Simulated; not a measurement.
According to PBE+D3(BJ) (plane waves, PAW), N in the hexagonal phase (P6_3/mmc; N on 4f) relaxes to a = 3.797 Å, c = 7.490 Å.

The Kohn–Sham gap is 7.12 eV (indirect).

The workflow started from a Materials Project entry (that database holds measured and hypothetical structures alike); the Crystallography Open Database copy checked does not list it. It is not the usual solid phase (space group No. 205). Symmetry was held in the PBE+D3(BJ) relaxation; its stability against distortions is not shown here. The substance is a gas or liquid at ambient conditions.

Potentials: the later of the program's two PAW sets.
